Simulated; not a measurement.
An input:

Input:
```yaml
crystal:
  lattice:
    - [2.9789766325, 0.0, 0.0]
    - [0.0, 2.9789766325, 0.0]
    - [0.0, 0.0, 8.719999567]
  atoms:
    - { symbol: Ti, position: [0.5, 0.0, 0.8854638394] }
    - { symbol: N, position: [0.0, 0.5, 0.8736734749] }
    - { symbol: Ti, position: [0.0, 0.5, 0.1145361606] }
    - { symbol: N, position: [0.5, 0.0, 0.1263265251] }
    - { symbol: Mg, position: [0.5, 0.0, 0.3764589417] }
    - { symbol: O, position: [0.0, 0.5, 0.3774457134] }
    - { symbol: Mg, position: [0.0, 0.5, 0.6235410583] }
    - { symbol: O, position: [0.5, 0.0, 0.6225542866] }
kpoints:
  mp_grid: { grid: [14, 14, 5] }
basis: { xc_grid: 2 }
hamiltonian:
  xc: pbe
  pseudopotentials: { paw: { folder: ./paw }, kind: paw }
scf:
  occupations: { method: gaussian, width: 0.05 }
relax:
  f_tol: 0.01
  max_steps: 60
  cell: { stress_tol: 0.03 }
output: { eigenvalues: true }
```

Q: How many symmetry operations and irreducible k-points will the run report?

A: 16 operations, 108 of 980 k-points.

Q: With a cutoff of 420 eV, how many plane waves at Γ?

A: 1481.

It took around 80 core-seconds (rough) on shared server cores.

Space group P4/nmm. The start of the workflow was typed in or built on a structure type; neither database checked (COD, Materials Project) lists it. Whether it is the stable phase at ambient conditions was not checked. The cell was relaxed with PBE under the symmetry of its start; its stability against distortions is not shown here. No spin polarisation was allowed.

Potentials: the earlier of the program's two PAW sets.

The program is a plane-wave DFT code.
